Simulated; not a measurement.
MgPt:
```
MgPt
1.0
    5.02761     0.00000     0.00000
    0.00000     5.02761     0.00000
    0.00000     0.00000     5.02761
Mg Pt
4 4
Direct
  0.15534   0.34466   0.65534
  0.34466   0.65534   0.15534
  0.65534   0.15534   0.34466
  0.84466   0.84466   0.84466
  0.85295   0.64705   0.35295
  0.64705   0.35295   0.85295
  0.35295   0.85295   0.64705
  0.14705   0.14705   0.14705
```

Relaxed with PBEsol. Special points in fractions of this cell's reciprocal vectors: Γ (0.000, 0.000, 0.000); X (0.000, 0.500, 0.000); M (0.500, 0.500, 0.000); R (0.500, 0.500, 0.500); X1 (0.500, 0.000, 0.000).

List the band energies nearest the Fermi level at these points for DFT-PBEsol with PAW potentials.

In eV from the Fermi level; about four levels below and three above (degenerate sets whole), none deeper than 8.9 eV; points with the same levels are listed once.

```
k                          below                above
-  -----------------------------  -------------------
Γ  -1.26 -1.26 -0.65 -0.65 -0.65       1.20 1.20 1.20
X        -1.64 -1.64 -1.18 -1.18  0.03 0.03 0.68 0.68
M        -1.47 -1.47 -1.29 -1.29  1.91 1.91 3.03 3.03
R        -1.43 -1.43 -1.43 -1.43  0.24 0.24 0.24 0.24
```

Space group P2_13. The workflow started from a Materials Project entry (that database holds measured and hypothetical structures alike); the Crystallography Open Database copy checked does not list it. Its standing as an ambient phase is unchecked. The cell was relaxed with PBEsol under the symmetry of its start. At this level the shear constant C44 came out negative (-23 GPa on a 14×14×14 mesh), which points to a mechanical instability; shear constants of metals can depend on the mesh and smearing, and this was not tested. No spin polarisation was allowed. Spin–orbit coupling is left out wherever it is not named.

Potentials: the later of the program's two PAW sets.
